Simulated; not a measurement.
**Notes on a calculation: CmN2 (fluorite structure)**

The computed numbers are results of PBE+U (U_eff = 4 eV on Cm 5f), scalar-relativistic (collinear spin) in a plane-wave PAW code at 420 eV, 8×8×8 k-mesh, Gaussian smearing of 0.05 eV. The datasets are the program's generated set soft_2.

This is a trial structure made by placing the elements on a prototype's sites, so it needn't be the stable form.

The start:

```cif
data_structure
_symmetry_space_group_name_H-M 'P 1'
_symmetry_Int_Tables_number 1
_cell_length_a 4.3745
_cell_length_b 4.3745
_cell_length_c 4.3745
_cell_angle_alpha 60.000
_cell_angle_beta 60.000
_cell_angle_gamma 60.000
_cell_volume 59.19
loop_
_atom_site_label
_atom_site_type_symbol
_atom_site_fract_x
_atom_site_fract_y
_atom_site_fract_z
_atom_site_occupancy
Cm1 Cm 0.00000 0.00000 0.00000 1
N1 N 0.25000 0.25000 0.25000 1
N2 N 0.75000 0.75000 0.75000 1
```

Moments typed, the run going on from the state of an earlier one (μB, in the order of the atoms): 6.0, 0.0, 0.0.

The steps in volume:

```
run  level  k-mesh        kind  V (Å³/atom)  P (GPa)  E − E(final) (meV/atom)  gap on the mesh (eV)  largest moment (μB)
  1  PBE+U   8×8×8  fixed cell        19.73    -17.4                    268.4                 metal                 6.59
  2  PBE+U   8×8×8  fixed cell        18.74    -16.2                    164.7                 metal                 6.53
  3  PBE+U   8×8×8  fixed cell        17.81    -14.5                     74.5                 metal                 6.46
  4  PBE+U   8×8×8  fixed cell        16.92    -12.2                      0.0                 metal                 6.39
```

At this volume the pressure is -12.2 GPa, so the search was stopped short, and this level's equilibrium lies at a smaller volume.

The final structure (symmetry read at 0.01 Å). The structure is cubic, space group Fm-3m (No. 225). Conventional cell: a = 5.877 Å, b = 5.877 Å, c = 5.877 Å, α = 90.00°, β = 90.00°, γ = 90.00°. Around Cm (site symmetry m-3m) lie 8 N at 2.54 Å. N (site symmetry -43m) has 4 Cm at 2.54 Å as nearest neighbours. (Shells end 15 % past the nearest neighbour.)

Of 6 converged starts of the open shells, 6 reached the lowest state found. Among 5 magnetic starts the lowest energy, to 0.5 meV/atom, came from: ferromagnetic; small parallel starting moments. The next state (antiferromagnetic, doubled cell, propagation vector (0, 0, 1/2)) lies 76.2 meV/atom higher. At the final geometry the gap, band path included, is zero (metallic) and the site spin moments are Cm 6.39; N -1.28 μB. The runs in the table took roughly 0.5 core-minutes.

With a Hubbard U or exact exchange the result depends on the state in which the open shell ends, and a lower one can't be excluded. Scalar-relativistic only: spin–orbit splittings of the heavy atoms' levels are missing. Site moments are of spin, integrated over atomic spheres.
